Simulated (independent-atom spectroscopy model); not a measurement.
Model calculation of the refractive index n = 1 − δ + i β from Henke atomic scattering factors, independent atoms; the tables cover 30 eV to 30 keV.

The intended calculation: Fe₂W, density 13.198 g/cm³, photon energy 1740 eV.

Q: This was typed. What does the program do?

```yaml
formula: Fe2W
density: -13.198   # g/cm3
photon_energy: 1740   # eV
```

A: It refuses the input: density must be positive. The density has a minus sign. The sound input gives δ = 5.243e-04 and β = 1.232e-04.
